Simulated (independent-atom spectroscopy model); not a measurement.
Calculated for a thin film: kinematic factor at the mean atomic weight, Rutherford cross section in the laboratory frame with L'Ecuyer screening, area = atoms × cross section. Energy loss, isotope splitting and nuclear resonances are left out, resolution is ideal, and atoms about as light as the ion give no peak. Conditions: 1 MeV ⁴He ions, scattering angle 150°.

Question: Which composition gives this spectrum?

| energy (keV) | relative intensity |
| --- | --- |
| 616 | 1.0 |
| 849 | 65.0 |
| 923 | 100.0 |

In this model the signal per atom, relative to the largest, is 0.0400 for the peak at 616, 0.289 for the peak at 849, 1.00 for the peak at 923.

A. Zr₁₁Re₄P₃
B. Zr₉Re₄P
C. Zr₁₁Re₃P₃
D. Zr₁₀Re₈P

Answer: B. Assignments: 616 P, 849 Zr, 923 Re. Intensity over signal per atom gives P 1.0/0.0400 ≈ 25, Zr 65.0/0.289 ≈ 220, Re 100.0/1.00 ≈ 100, in the ratio 1 : 9 : 4.
